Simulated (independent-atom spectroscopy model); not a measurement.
X-ray reflectivity of Ga₂O₃ / Ru / MgF₂ / HfO₂ / GaN

Calculated: specular X-ray reflectivity by Parratt recursion with Névot-Croce roughness and Henke factors; no beam divergence or background; θ is the grazing angle of incidence, not 2θ. Photon energy 10000 eV; layers from the top.

```
layer  density (g/cm³)  thickness (nm)  roughness of its top (nm)
Ga₂O₃             5.76               4                       0.59
   Ru            11.17            10.2                       0.75
 MgF₂              2.9            4.05                       0.79
 HfO₂             9.55            2.66                       0.44
  GaN             6.15       substrate                       0.77
```

| θ (°) | log₁₀ R |
| --- | --- |
| 0.09 | -0.01 |
| 0.13 | -0.01 |
| 0.17 | -0.01 |
| 0.21 | -0.02 |
| 0.25 | -0.03 |
| 0.29 | -0.07 |
| 0.33 | -0.16 |
| 0.37 | -0.35 |
| 0.41 | -0.74 |
| 0.45 | -1.44 |
| 0.49 | -1.70 |
| 0.53 | -1.72 |
| 0.57 | -1.89 |
| 0.61 | -1.90 |
| 0.65 | -1.89 |
| 0.69 | -2.13 |
| 0.73 | -2.84 |
| 0.77 | -4.03 |
| 0.81 | -2.88 |
| 0.85 | -2.81 |
| 0.89 | -3.14 |
| 0.93 | -3.42 |
| 0.97 | -3.18 |
| 1.01 | -3.13 |
| 1.05 | -3.42 |
| 1.09 | -4.33 |
| 1.13 | -4.53 |
| 1.17 | -3.78 |
| 1.21 | -3.69 |
| 1.25 | -3.90 |
| 1.29 | -4.35 |
| 1.33 | -4.54 |
| 1.37 | -4.34 |
| 1.41 | -4.35 |
| 1.45 | -4.68 |
| 1.49 | -5.32 |
| 1.53 | -4.99 |
| 1.57 | -4.69 |
| 1.61 | -4.75 |
| 1.65 | -5.22 |

The reflectivity stays below one half from 0.37° on. Away from its ends the grid shows 5 minima deeper than 0.02 in log₁₀ R, and log₁₀ R is -5.2 at 1.65°.
